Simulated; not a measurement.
SnS2 (CdI2 type) was relaxed and computed twice (plane waves, PAW), once with PBE and once with PBE+D3(BJ).

```
                                                                                        run 1                                                      run 2
--------------  -----------------------------------------------------------------------------  ---------------------------------------------------------
cell            a = 3.7024 Å, b = 3.7024 Å, c = 6.9833 Å, α = 90.00°, β = 90.00°, γ = 120.00°  a = b = 3.669 Å, c = 5.808 Å, α = β = 90.00°, γ = 120.00°
gap (eV)                                                                                 1.54                                                       1.22
ΔH_f (eV/atom)                                                                          -0.39                                                      -0.45
```

**Question.** Which run used which functional?

**Answer.** Run 1 is PBE, run 2 is PBE+D3(BJ).

Relaxed far from the usual cell of the phase: SnS2, CdI2 type with PBE. Weakly bound layers, chains or molecules computed without a dispersion correction, so cells and soft constants are ill determined: SnS2, CdI2 type with PBE. All cells were relaxed under the symmetry of their starts (and spin orders); stability against distortions was not tested throughout. Scalar-relativistic: spin–orbit coupling is off unless named, which matters more the heavier the elements.

Potentials: the later of the program's two PAW sets.

The program is a plane-wave DFT code.

Formation energies count from the lowest solids of the elements computed at the same level, not from gases.
